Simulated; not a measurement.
A starting guess for MgSnO$_{3}$:

```yaml
crystal:
  lattice:
    - [3.93373, 0.00000, 0.00000]
    - [0.00000, 3.93373, 0.00000]
    - [0.00000, 0.00000, 3.93373]
  atoms:
    - { symbol: Mg, position: [0.00000, 0.00000, 0.00000] }
    - { symbol: Sn, position: [0.50000, 0.50000, 0.50000] }
    - { symbol: O, position: [0.00000, 0.50000, 0.50000] }
    - { symbol: O, position: [0.50000, 0.50000, 0.00000] }
    - { symbol: O, position: [0.50000, 0.00000, 0.50000] }
```

Task: What pressure does the unnamed program at the PBEsol level (PAW) find here?

Result: 7.2 GPa.

Task: Cell and atoms are relaxed under the start's symmetry. What changes?

Result: The volume grows by 4.0 % and the energy changes by -11 meV/atom; space group Pm-3m. Structure at the end of this first relaxation, on a coarse k-mesh:
```yaml
crystal:
  lattice:
    - [3.98580, 0.00000, 0.00000]
    - [0.00000, 3.98580, 0.00000]
    - [0.00000, 0.00000, 3.98580]
  atoms:
    - { symbol: Mg, position: [0.00000, 0.00000, 0.00000] }
    - { symbol: Sn, position: [0.50000, 0.50000, 0.50000] }
    - { symbol: O, position: [0.00000, 0.50000, 0.50000] }
    - { symbol: O, position: [0.50000, 0.50000, 0.00000] }
    - { symbol: O, position: [0.50000, 0.00000, 0.50000] }
```

A made-up cell: these elements were put on the sites of a structure type; neither database checked (COD, Materials Project) lists it. Its standing as an ambient phase is unchecked. The PBEsol relaxation kept the symmetry of its start. At this level the phase is dynamically unstable (imaginary phonons). Scalar-relativistic: spin–orbit coupling is off unless named, which matters more the heavier the elements.

Potentials: the earlier of the program's two PAW sets. The files were generated under PBE; for other functionals the program regenerates the frozen cores, and for LDA and PBEsol the local potential too.
